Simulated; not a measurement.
**CmF₂ in the CdI2-type structure**

Level of theory: DFT, PBE+U (U_eff = 4 eV on Cm 5f), scalar-relativistic, collinear spin; plane waves to 420 eV with PAW datasets, Γ-centred 10×10×6 mesh, 0.05 eV Gaussian smearing. The datasets are the program's generated set soft_2.

```
CELL_PARAMETERS angstrom
3.54585 0.00000 0.00000
-1.77293 3.07080 0.00000
0.00000 0.00000 5.69835
ATOMIC_POSITIONS crystal
Cm 0.00000 0.00000 0.00000
F 0.33333 0.66667 0.24606
F 0.66667 0.33333 0.75394
```

The start was a prototype's sites filled with these elements, not a measured cell.

The geometry is fixed. Moments are started on Cm in several ways. q is the propagation vector of an order in a doubled cell, in units of this cell's reciprocal vectors; doubled cells take an equivalent mesh or are counted from a ferromagnetic run in the same cell, unless said otherwise. Energies count from the first row, the state in which the cell was relaxed.

The starts:
- ferromagnetic
- no spin polarisation
- antiparallel, q = (0, 0, 1/2)
- antiparallel, q = (0, 1/2, 0)
- antiparallel, q = (0, 1/2, 1/2)

Problem. Which start ends lowest?

Solution. Lowest, alike within 0.5 meV/atom: ferromagnetic; antiparallel, q = (0, 0, 1/2).

| start | largest typed moment (μB) | ΔE (meV/atom) | gap on the mesh (eV) | P (GPa) | final spin moments (μB) |
| --- | --- | --- | --- | --- | --- |
| ferromagnetic | 7.42* | 0.0 | metal | 0.0 | Cm 6.75; F 0.06 |
| no spin polarisation | 0.00 | 1711.6 | 0.70 | -0.1 | none |
| antiparallel, q = (0, 0, 1/2) | 7.00* | 0.2 | metal | 0.1 | Cm 6.74, -6.74; F 0.06, -0.06 |
| antiparallel, q = (0, 1/2, 0) | 7.00* | 36.3 | metal | -0.5 | Cm 6.62, -6.62 |
| antiparallel, q = (0, 1/2, 1/2) | 7.00* | 36.3 | metal | -0.5 | Cm 6.62, -6.62 |

A star marks runs that didn't start from the typed moments alone: they went on from the state of an earlier run.

The atoms aren't at rest in: no spin polarisation (forces up to 1.08 eV/Å); antiparallel, q = (0, 1/2, 0) (forces up to 0.16 eV/Å); antiparallel, q = (0, 1/2, 1/2) (forces up to 0.16 eV/Å), so relaxing would lower these rows.

The cell was relaxed in the state of the first row, and its shape doesn't suit: antiparallel, q = (0, 1/2, 0) (uneven stress of 1.5 GPa); antiparallel, q = (0, 1/2, 1/2) (uneven stress of 1.5 GPa).

The row without spin polarisation prices the pairing of the open shell's electrons, in one of several fillings that the shell can take under U, not a magnetic ordering energy.

Only orders that fit these small cells were tried, so the real crystal's order may be another.

Spin–orbit coupling, which matters for such heavy elements, is left out. Site moments are of spin, integrated over atomic spheres.

A lower state of the open shells can't be excluded.

Run times: 7 of the runs behind this (inputs of 3 to 6 atoms) needed 6.9 s to 1.7 min of wall time each (median 33 s), on 2 threads of Arm Neoverse V1. For example: PBE+U single point (5 runs, 3 to 6 atoms), 6.9 s to 1.7 min each; PBE+U fixed-volume relaxation (3 atoms), 33 s. Launch command: `dft run input.yaml --threads 2 --pin off --max-ram 3072MiB --backend cpu --events-out ev --progress --plain --runs-dir out`. This isn't a like-for-like benchmark. The hosts were shared, and the program was a development build.
